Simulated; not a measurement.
An input:

Input:
```yaml
crystal:
  lattice:
    - [0.0, 2.9555, 2.9555]
    - [2.9555, 0.0, 2.9555]
    - [2.9555, 2.9555, 0.0]
  atoms:
    - { symbol: Pt, position: [0.0, 0.0, 0.0] }
    - { symbol: Ga, position: [0.25, 0.25, 0.25] }
    - { symbol: Ga, position: [0.75, 0.75, 0.75] }
kpoints:
  mp_grid: { grid: [10, 10, 10] }
hamiltonian:
  xc: r2scan
  pseudopotentials: { kind: paw }
scf:
  occupations: { method: gaussian, width: 0.1 }
relax:
  f_tol: 0.02
  max_steps: 150
  cell: {}
output: { eigenvalues: true }
```

Problem. How many symmetry operations and irreducible k-points will the run report?

Solution. 48 operations, 47 of 1000 k-points.

Problem. With a cutoff of 500 eV, how many plane waves at Γ?

Solution. 1363.

It took about 23 core-seconds (a rough figure) on shared server cores.

Space group Fm-3m (fluorite or antifluorite type). The workflow started from an entry of the Crystallography Open Database (COD). Whether it is the stable phase at ambient conditions was not checked. The r²SCAN relaxation kept the symmetry of its start; whether a distortion lowers the energy is not shown. No spin polarisation was allowed. Spin–orbit coupling is left out wherever it is not named.

Potentials: the later of the program's two PAW sets.

The program is a plane-wave DFT code.
